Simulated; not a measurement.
According to the unnamed program at the LDA level (PAW), ZrPbO3 in the cubic perovskite structure (Pm-3m) relaxes to a = 4.108 Å. Zr has 6 nearest neighbours from 2.05 Å (octahedral); O has 2 nearest neighbours from 2.05 Å (linear). Its formation energy from the elements is -2.53 eV/atom, with no fitted shifts.

The Kohn–Sham gap is 2.36 eV (direct). The valence maximum lies at X and the conduction minimum at X (3 equivalent valleys). The electron mass is 0.18, 0.33, 0.33 mₑ (principal values). The hole mass is 0.24, 0.77, 0.77 mₑ (principal values).

An equation-of-state fit gives a bulk modulus of 181 GPa. The relaxed-ion elastic constants in GPa are C11 = 352, C12 = 96.2, C44 = 65.6. The elastic constants imply a Debye temperature near 445 K. Perturbation theory gives ε∞ = 6.94. Born charges are Zr +5.91, Pb +3.92, O -3.28 e. The phonon dispersion is unstable, down to 187i cm⁻¹. Without the LO–TO term the highest mode at Γ lies at 577 cm⁻¹.

The first step of the workflow began from a Materials Project structure, measured or hypothetical; the Crystallography Open Database copy checked does not list it. COD files the formula under space group No. 38, 55. Whether it is the stable phase at ambient conditions was not checked. Symmetry was held in the LDA relaxation. No spin polarisation was allowed. The references are the lowest solids computed at this level, not always the standard phases (solids in place of the gases). Spin–orbit coupling is left out wherever it is not named.

Potentials: the later of the program's two PAW sets.
